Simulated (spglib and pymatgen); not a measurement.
**BRh in P6₃/mmc**

Space group P6₃/mmc (No. 194); a = b = 3.377 Å, c = 4.096 Å, α = β = 90.00°, γ = 120.00°

```json
[
 {"atom": "B", "site": "2a", "symmetry": "-3m.", "x": "0.0000", "y": "0.0000", "z": "0.0000"},
 {"atom": "Rh", "site": "2c", "symmetry": "-6m2", "x": "0.3333", "y": "0.6667", "z": "0.2500"}
]
```

Q: List all atoms of the conventional cell.

A: 4 atoms, in fractional coordinates:

```csv
atom,x,y,z
B,0.0000,0.0000,0.0000
B,0.0000,0.0000,0.5000
Rh,0.3333,0.6667,0.2500
Rh,0.6667,0.3333,0.7500
```

Coordinates from mp-567164 of the Materials Project (computed, not measured). Analysis: spglib and pymatgen, 0.01 Å.
